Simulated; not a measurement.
A run. Input:

Input:
```yaml
crystal:
  lattice:
    - [10.30772, 0.0, 0.0]
    - [0.0, 3.58358, 0.0]
    - [0.0, 0.0, 4.23335]
  atoms:
    - { symbol: La, position: [0.1221, 0.25, 0.1277] }
    - { symbol: La, position: [0.3779, 0.75, 0.6277] }
    - { symbol: La, position: [0.8779, 0.75, 0.8723] }
    - { symbol: La, position: [0.6221, 0.25, 0.3723] }
    - { symbol: N, position: [0.8495, 0.25, 0.5023] }
    - { symbol: N, position: [0.6505, 0.75, 0.0023] }
    - { symbol: N, position: [0.1505, 0.75, 0.4977] }
    - { symbol: N, position: [0.3495, 0.25, 0.9977] }
kpoints:
  mp_grid: { grid: [3, 7, 6] }
basis: { xc_grid: 2 }
hamiltonian:
  xc: pbe
  pseudopotentials: { paw: { folder: ./paw }, kind: paw }
scf:
  occupations: { method: gaussian, width: 0.05 }
relax:
  f_tol: 0.02
  max_steps: 150
  cell: {}
output: { eigenvalues: true }
```

Output (shortened):

```
Pseudopotential: La, paw, valence charge 11
Pseudopotential: N, paw, valence charge 5
Functional definition: PBE
Crystal: 8 atoms, lattice volume = 156.374 Å³
Basis set: ecut = 420 eV, 3027 PW (Γ), exchange–correlation on 144×48×60 points (8 copies of the dense FFT grid, shifted against one another)
Bands: 40, of which v1, the nominal top of the filled ones, is band 32 counted from 1 (31 counted from 0)
Symmetry: 8 space group operations
Space group: Pnma (ITA 62), of the structure as read, at distance tolerance 5.4e-5 Å
k-points: 32 of 126
SCF 1 converged in 8 iterations: F = -26544.008829 eV  dr2 = 6.32e-8
relax step   1: F+E_penalty+E_count = -26544.00882857 eV  Δ(F+E_penalty+E_count) = +0.000e0 eV  max|allowed force component| = 1.727e0 eV/Å  Δτ_max = 0.0000 Å  P = -3.914 GPa  Ω = 156.374 Å³  (8 SCF iters, dr2 threshold 1.00e-7 eV, accepted)
Crystal: 8 atoms, lattice volume = 153.859 Å³
Basis set: ecut = 420 eV, 2999 PW (Γ), exchange–correlation on 144×48×60 points (8 copies of the dense FFT grid, shifted against one another)
SCF 2 converged in 7 iterations: F = -26545.270111 eV  dr2 = 1.90e-7
relax step   2: F+E_penalty+E_count = -26545.27011120 eV  Δ(F+E_penalty+E_count) = -1.261e0 eV  max|allowed force component| = 6.896e-1 eV/Å  Δτ_max = 0.1422 Å  P = +3.217 GPa  Ω = 153.859 Å³  energy of the carried Pulay correction = +2.085e-3 eV  (7 SCF …
Crystal: 8 atoms, lattice volume = 154.096 Å³
Basis set: ecut = 420 eV, 3019 PW (Γ), exchange–correlation on 144×48×60 points (8 copies of the dense FFT grid, shifted against one another)
SCF 3 converged in 7 iterations: F = -26546.027927 eV  dr2 = 9.25e-8
relax step   3: F+E_penalty+E_count = -26546.02792656 eV  Δ(F+E_penalty+E_count) = -7.578e-1 eV  max|allowed force component| = 7.347e-1 eV/Å  Δτ_max = 0.1968 Å  P = +2.530 GPa  Ω = 154.096 Å³  energy of the carried Pulay correction = +1.887e-3 eV  (7 SCF …
Crystal: 8 atoms, lattice volume = 151.332 Å³
Basis set: ecut = 420 eV, 2935 PW (Γ), exchange–correlation on 144×48×60 points (8 copies of the dense FFT grid, shifted against one another)
SCF 4 converged in 7 iterations: F = -26546.609408 eV  dr2 = 2.69e-7
relax step   4: F+E_penalty+E_count = -26546.60940837 eV  Δ(F+E_penalty+E_count) = -5.815e-1 eV  max|allowed force component| = 6.676e-1 eV/Å  Δτ_max = 0.1940 Å  P = +2.391 GPa  Ω = 151.332 Å³  energy of the carried Pulay correction = +4.215e-3 eV  (7 SCF …
Crystal: 8 atoms, lattice volume = 150.451 Å³
Basis set: ecut = 420 eV, 2939 PW (Γ), exchange–correlation on 144×48×60 points (8 copies of the dense FFT grid, shifted against one another)
SCF 5 converged in 6 iterations: F = -26547.026245 eV  dr2 = 4.94e-7
relax step   5: F+E_penalty+E_count = -26547.02624495 eV  Δ(F+E_penalty+E_count) = -4.168e-1 eV  max|allowed force component| = 5.260e-1 eV/Å  Δτ_max = 0.2000 Å  P = +2.216 GPa  Ω = 150.451 Å³  energy of the carried Pulay correction = +4.966e-3 eV  (6 SCF …
Crystal: 8 atoms, lattice volume = 151.234 Å³
Basis set: ecut = 420 eV, 2927 PW (Γ), exchange–correlation on 144×48×60 points (8 copies of the dense FFT grid, shifted against one another)
SCF 6 converged in 6 iterations: F = -26547.327440 eV  dr2 = 5.99e-7
relax step   6: F+E_penalty+E_count = -26547.32744023 eV  Δ(F+E_penalty+E_count) = -3.012e-1 eV  max|allowed force component| = 2.540e-1 eV/Å  Δτ_max = 0.2000 Å  P = +0.409 GPa  Ω = 151.234 Å³  energy of the carried Pulay correction = +4.298e-3 eV  (6 SCF …
Crystal: 8 atoms, lattice volume = 149.553 Å³
Basis set: ecut = 420 eV, 2923 PW (Γ), exchange–correlation on 144×48×60 points (8 copies of the dense FFT grid, shifted against one another)
SCF 7 converged in 7 iterations: F = -26547.434143 eV  dr2 = 1.99e-7
relax step   7: F+E_penalty+E_count = -26547.43414287 eV  Δ(F+E_penalty+E_count) = -1.067e-1 eV  max|allowed force component| = 2.412e-2 eV/Å  Δτ_max = 0.2000 Å  P = +0.433 GPa  Ω = 149.553 Å³  energy of the carried Pulay correction = +5.735e-3 eV  (7 SCF …
Crystal: 8 atoms, lattice volume = 150.792 Å³
SCF 8 converged in 7 iterations: F = -26547.433228 eV  dr2 = 3.29e-8
relax step   8: F+E_penalty+E_count = -26547.43322751 eV  Δ(F+E_penalty+E_count) = +9.154e-4 eV  max|allowed force component| = 3.189e-2 eV/Å  Δτ_max = 0.0152 Å  P = -0.599 GPa  Ω = 150.792 Å³  energy of the carried Pulay correction = +4.674e-3 eV  (7 SCF …
Crystal: 8 atoms, lattice volume = 150.079 Å³
the search or the solves at the SCF's close seem to have found levels that the self-consistency loop had missed (the run counts 1) …
SCF 9 converged in 5 iterations: F = -26547.435223 eV  dr2 = 6.38e-7
relax step   9: F+E_penalty+E_count = -26547.43522321 eV  Δ(F+E_penalty+E_count) = -1.996e-3 eV  max|allowed force component| = 1.147e-2 eV/Å  Δτ_max = 0.0026 Å  P = -0.004 GPa  Ω = 150.079 Å³  energy of the carried Pulay correction = +5.284e-3 eV  (5 SCF …
Crystal: 8 atoms, lattice volume = 150.160 Å³
SCF 10 converged in 9 iterations: F = -26547.434663 eV  dr2 = 3.79e-12
relax step  10: F+E_penalty+E_count = -26547.43466262 eV  Δ(F+E_penalty+E_count) = +5.606e-4 eV  max|allowed force component| = 6.742e-2 eV/Å  Δτ_max = 0.0106 Å  P = -0.067 GPa  Ω = 150.160 Å³  energy of the carried Pulay correction = +5.214e-3 eV  (9 SCF …
Crystal: 8 atoms, lattice volume = 150.086 Å³
SCF 11 converged in 8 iterations: F = -26547.435480 eV  dr2 = 3.32e-11
relax step  11: F+E_penalty+E_count = -26547.43547979 eV  Δ(F+E_penalty+E_count) = -2.566e-4 eV  max|allowed force component| = 9.140e-3 eV/Å  Δτ_max = 0.0052 Å  P = -0.009 GPa  Ω = 150.086 Å³  energy of the carried Pulay correction = +5.278e-3 eV  (8 SCF iters, accepted)
Crystal: 8 atoms, lattice volume = 150.105 Å³
SCF 12 converged in 10 iterations: F = -26547.435782 eV  dr2 = 3.01e-12
relax step  12: F+E_penalty+E_count = -26547.43578249 eV  Δ(F+E_penalty+E_count) = -3.027e-4 eV  max|allowed force component| = 1.714e-2 eV/Å  Δτ_max = 0.0116 Å  P = -0.026 GPa  Ω = 150.105 Å³  energy of the carried Pulay correction = +5.261e-3 eV  (10 SCF iters, accepted)
Crystal: 8 atoms, lattice volume = 150.111 Å³
SCF 13 converged in 8 iterations: F = -26547.436167 eV  dr2 = 8.04e-10
relax step  13: F+E_penalty+E_count = -26547.43616691 eV  Δ(F+E_penalty+E_count) = -3.844e-4 eV  max|allowed force component| = 2.848e-2 eV/Å  Δτ_max = 0.0158 Å  P = -0.037 GPa  Ω = 150.111 Å³  energy of the carried Pulay correction = +5.256e-3 eV  (8 SCF …
Crystal: 8 atoms, lattice volume = 150.093 Å³
SCF 14 converged in 8 iterations: F = -26547.434582 eV  dr2 = 1.76e-8
relax step  14: F+E_penalty+E_count = -26547.43458160 eV  Δ(F+E_penalty+E_count) = +1.585e-3 eV  max|allowed force component| = 5.580e-2 eV/Å  Δτ_max = 0.0540 Å  P = -0.034 GPa  Ω = 150.093 Å³  energy of the carried Pulay correction = +5.271e-3 eV  (8 SCF …
Crystal: 8 atoms, lattice volume = 149.995 Å³
SCF 15 converged in 10 iterations: F = -26547.437876 eV  dr2 = 2.45e-12
relax step  15: F+E_penalty+E_count = -26547.43787606 eV  Δ(F+E_penalty+E_count) = -1.709e-3 eV  max|allowed force component| = 1.531e-2 eV/Å  Δτ_max = 0.0270 Å  P = +0.084 GPa  Ω = 149.995 Å³  energy of the carried Pulay correction = +5.355e-3 eV  (10 SCF iters, accepted)
Crystal: 8 atoms, lattice volume = 150.581 Å³
SCF 16 converged in 7 iterations: F = -26547.435858 eV  dr2 = 2.30e-8
relax step  16: F+E_penalty+E_count = -26547.43585840 eV  Δ(F+E_penalty+E_count) = +2.018e-3 eV  max|allowed force component| = 2.878e-2 eV/Å  Δτ_max = 0.0392 Å  P = -0.283 GPa  Ω = 150.581 Å³  energy of the carried Pulay correction = +4.855e-3 eV  (7 SCF …
Crystal: 8 atoms, lattice volume = 150.173 Å³
SCF 17 converged in 9 iterations: F = -26547.438089 eV  dr2 = 4.79e-12
relax step  17: F+E_penalty+E_count = -26547.43808866 eV  Δ(F+E_penalty+E_count) = -2.126e-4 eV  max|allowed force component| = 1.058e-2 eV/Å  Δτ_max = 0.0083 Å  P = -0.030 GPa  Ω = 150.173 Å³  energy of the carried Pulay correction = +5.203e-3 eV  (9 SCF iters, accepted)
Crystal: 8 atoms, lattice volume = 150.173 Å³
Basis set: ecut = 420 eV, 2923 PW (Γ), exchange–correlation on 144×54×54 points (8 copies of the dense FFT grid, shifted against one another)
SCF 18 converged in 6 iterations: F = -26547.444099 eV  dr2 = 1.21e-11
relax step  18: F+E_penalty+E_count = -26547.44409877 eV  Δ(F+E_penalty+E_count) = -6.010e-3 eV  max|allowed force component| = 1.053e-2 eV/Å  Δτ_max = 0.0000 Å  P = +0.028 GPa  Ω = 150.173 Å³  stress off target by 1.42e-1 GPa  SCF on the basis re-selected at …
Crystal: 8 atoms, lattice volume = 150.225 Å³
SCF 19 converged in 6 iterations: F = -26547.444262 eV  dr2 = 8.27e-9
relax step  19: F+E_penalty+E_count = -26547.44426223 eV  Δ(F+E_penalty+E_count) = -1.635e-4 eV  max|allowed force component| = 1.688e-3 eV/Å  Δτ_max = 0.0039 Å  P = -0.008 GPa  Ω = 150.225 Å³  energy of the carried Pulay correction = -4.659e-5 eV  (6 SCF …
Crystal: 8 atoms, lattice volume = 150.225 Å³
SCF 20 converged in 5 iterations: F = -26547.444295 eV  dr2 = 5.85e-11
relax step  20: F+E_penalty+E_count = -26547.44429482 eV  Δ(F+E_penalty+E_count) = -3.258e-5 eV  max|allowed force component| = 1.606e-3 eV/Å  Δτ_max = 0.0000 Å  P = -0.007 GPa  Ω = 150.225 Å³  stress off target by 2.00e-2 GPa  SCF on the basis re-selected at …
SCF converged after 5 iterations
Stability not checked: this state was not tested for a lower state beside it, because too few of the mixer's solves of this state at the end of the SCF gave a …
Free energy (F): -26547.444295 eV
Harris-Foulkes:  -26547.444295 eV  (|F-HF|=1.31e-10)
Internal energy: -26547.444295 eV  (E = F + TS)
E sigma→0 (E₀):  -26547.444295 eV
Entropy (-TS):    0.000000 eV ( 0.000 meV/atom)
Fermi energy:    11.621765 eV
--- Per-component energies (eV) ---
  E_band       = 6.272280
  E_kinetic    = 1249.163436
  E_local      = -1580.205058  (includes V_loc(G=0)·N_el)
  E_nonlocal   = 491.133717
  E_hartree    = 550.742541
  E_xc         = -811.200443
  E_vxc        = -883.604615  (∫ρ·V_xc dr)
  E_paw        = -22176.911527  (= ΣΔE_a)
  E_vpaw       = -371.703520  (= ΣTr[D̂ρ^β])
  E_aug_tail   = 0.003298  (compensation charges beyond the density's cutoff)
  E_ewald      = -4270.170259
  E_smearing   =  0.000000  (= −TS)
  E_closure    =  0.000000  (closes the sum)
  Σ components = -26547.444295   (vs F -26547.444295, Δ=0.00e0)
--- Forces (eV/Å), atoms counted from 1 ---
  atom   1  La    -0.00160564     0.00000000     0.00050343
  atom   2  La     0.00160564     0.00000000     0.00050343
  atom   3  La     0.00160564     0.00000000    -0.00050343
  atom   4  La    -0.00160564     0.00000000    -0.00050343
  atom   5  N     -0.00014800     0.00000000     0.00062553
  atom   6  N      0.00014800     0.00000000     0.00062553
  atom   7  N      0.00014800     0.00000000    -0.00062553
  atom   8  N     -0.00014800     0.00000000    -0.00062553
  max |Σ_I F_I| component: 1.08e-18 eV/Å
--- Stress (GPa, compression-positive) ---
       -0.002828       0.000000       0.000000
        0.000000       0.001160       0.000000
        0.000000       0.000000      -0.019990
  P = ⅓ Tr σ = -0.0072 GPa (-0.072 kbar)
--- Band table (eV; the first three rows and the last of 32) ---
  k-point 0: bands = ["-19.7497", "-19.6130", "-19.5959", "-19.4569", "-4.2168", "-3.9618", "-3.8772", "-3.3599", "-3.3571", "-3.1290", "-3.1158", "-3.1050", "-3.0736", "-2.8102", "-2.8037", "-2.7990", "-0.4950", "-0.3458", "0.3564", "0.4485", "9.5172", …
  k-point 1: bands = ["-19.7126", "-19.5928", "-19.5775", "-19.4572", "-4.2465", "-4.2100", "-4.1099", "-3.7526", "-3.3400", "-3.2917", "-3.0664", "-3.0629", "-3.0382", "-3.0316", "-2.8724", "-2.8037", "-0.0988", "0.1191", "0.6435", "0.7264", "9.3383", …
  k-point 2: bands = ["-19.6232", "-19.5515", "-19.5408", "-19.4722", "-4.7420", "-4.7317", "-4.3000", "-4.0984", "-3.8141", "-3.1273", "-3.1243", "-2.9867", "-2.9663", "-2.9630", "-2.9600", "-2.8323", "0.5671", "0.7596", "1.1604", "1.2119", "8.7770", …
  k-point 31: bands = ["-19.4628", "-19.4628", "-19.4579", "-19.4579", "-4.2154", "-4.2154", "-4.0777", "-4.0777", "-3.7738", "-3.7738", "-3.5644", "-3.5644", "-3.4284", "-3.4284", "-3.3267", "-3.3267", "-0.1901", "-0.1901", "0.2201", "0.2201", "9.9616", …
--- Relaxed structure (18 steps of the walk, 15 accepted, 2 SCFs on fresh bases) ---
  F+E_penalty+E_count = -26547.44429482 eV   max|allowed force component| = 1.606e-3 eV/Å   (the final SCF, on the basis selected at the relaxed cell)
  cell:  # Å, volume = 150.2252 Å³
    - [10.625779660692567, 0.0, 0.0]
    - [0.0, 3.7608054074652406, 0.0]
    - [0.0, 0.0, 3.7592486288023945]
  atoms:
    - { symbol: La, position: [0.12388439787612313, 0.24999999999999997, 0.260722364287758] }
    - { symbol: La, position: [0.37611560212387685, 0.75, 0.7607223642877583] }
    - { symbol: La, position: [0.8761156021238768, 0.75, 0.7392776357122417] }
    - { symbol: La, position: [0.6238843978761232, 0.24999999999999997, 0.239277635712242] }
    - { symbol: N, position: [0.8794165758012373, 0.24999999999999997, 0.27495573768221504] }
    - { symbol: N, position: [0.6205834241987621, 0.75, -0.2250442623177849] }
    - { symbol: N, position: [0.12058342419876232, 0.75, 0.725044262317785] }
    - { symbol: N, position: [0.37941657580123767, 0.24999999999999997, 1.2250442623177848] }
```

Cost: very roughly 10 core-minutes on shared cores.

The start of the workflow was typed in or built on a structure type; neither database checked (COD, Materials Project) lists it. COD files the formula under space group No. 225 (rocksalt). The layered Pnma start is a model, and the relaxation carries it nearly all the way to rocksalt: the two short axes become almost equal, and each La sits in a sixfold N surrounding with small displacements left. The result is a slightly distorted rocksalt cell, not a distinct layered polymorph. Whether the small distortion would survive a tighter force threshold is unchecked. The PBE relaxation kept the symmetry of its start; its stability against distortions is not shown here. Spin–orbit coupling is left out wherever it is not named.

Potentials: the earlier of the program's two PAW sets.

The program is a plane-wave DFT code.
